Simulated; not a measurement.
Phonons of a relaxed structure of Au by density-functional perturbation theory (low response-accuracy setting, no LO–TO term) at Γ and zone-boundary points with q components 0 or ½ of the primitive reciprocal vectors. Computed with PBEsol (plane waves to 420 eV, PAW, scalar-relativistic). Γ-centred k-mesh 22×22×22, Fermi–Dirac smearing 0.05 eV. The values are rounded to 5 cm⁻¹; in metals and narrow-gap cells they move by 10 % and more with mesh and smearing.

```yaml
crystal:
  lattice:
    - [-1.44364, 1.44364, 2.04105]
    - [1.44364, -1.44364, 2.04105]
    - [1.44364, 1.44364, -2.04105]
  atoms:
    - { symbol: Au, position: [0.00000, 0.00000, 0.00000] }
```

Space group Fm-3m (No. 225), fcc (Cu type).

### Question
Is this structure dynamically stable at those wavevectors?

### Answer
No instability shows at these points (nothing beyond 15i cm⁻¹, the threshold used here). Other wavevectors were not sampled, so this does not prove stability.

### Question
Give the phonon wavenumbers.

### Answer
| q | wavenumbers (cm⁻¹; i marks imaginary) |
|---|---|
| Γ | 0 (×3) |
| (½, 0, 0) | 60 (×2), 150 |
| (½, ½, 0) | 85 (×2), 150 |
| (½, ½, ½) | 85 (×2), 150 |

No spin polarisation in the result.
